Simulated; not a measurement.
According to plane-wave PAW PBE, Al3Ni2 in the La2O3 or Ni2Al3 type structure (P-3m1) relaxes to a = 4.043 Å, c = 4.906 Å. Its formation energy from the elements is -611 meV/atom, with no fitted shifts.

Electronic character: metallic (no gap).

The first step of the workflow began from a Materials Project structure, measured or hypothetical; the Crystallography Open Database copy checked does not list it. Its standing as an ambient phase is unchecked. The cell keeps a stress of up to 0.2 GPa. Symmetry was held in the PBE relaxation; whether a distortion lowers the energy is not shown. The run is not spin-polarised. Axis ratios of metals converge slowly with the k-mesh, so a and c are less sure than the volume. The references are the lowest solids computed at this level, not always the standard phases.

Potentials: the later of the program's two PAW sets.
